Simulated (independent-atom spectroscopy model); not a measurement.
# X-ray reflectivity of SiC / TiN / TiSi₂ / Si

Calculated: specular X-ray reflectivity by Parratt recursion with Névot-Croce roughness and Henke factors; no beam divergence or background; θ is the grazing angle of incidence, not 2θ. Photon energy 6930.3 eV; layers from the top.

```
layer  density (g/cm³)  thickness (nm)  roughness of its top (nm)
  SiC             2.81            30.6                       0.74
  TiN             5.16            12.4                       0.38
TiSi₂             3.54            1.95                       0.65
   Si             2.33       substrate                       0.13
```

```
θ (°)  log₁₀ R
 0.08    -0.01
 0.11    -0.01
 0.14    -0.01
 0.17    -0.01
  0.2    -0.02
 0.23    -0.03
 0.26    -0.04
 0.29    -0.12
 0.32    -0.71
 0.35    -0.29
 0.38    -0.85
 0.41    -0.90
 0.44    -0.89
 0.47    -1.66
  0.5    -2.79
 0.53    -2.27
 0.56    -2.37
 0.59    -1.90
 0.62    -1.98
 0.65    -2.83
 0.68    -2.55
 0.71    -2.13
 0.74    -2.29
 0.77    -3.08
  0.8    -4.03
 0.83    -3.23
 0.86    -3.20
 0.89    -3.01
 0.92    -2.98
 0.95    -3.43
 0.98    -4.42
 1.01    -3.25
 1.04    -3.04
 1.07    -3.27
  1.1    -4.04
 1.13    -5.02
 1.16    -3.93
 1.19    -3.68
 1.22    -3.65
 1.25    -3.87
```

The reflectivity stays below one half from 0.38° on. Away from its ends the grid shows 7 minima deeper than 0.02 in log₁₀ R, and log₁₀ R is -3.9 at 1.25°. Above the critical angle this step would barely resolve the fastest fringes.
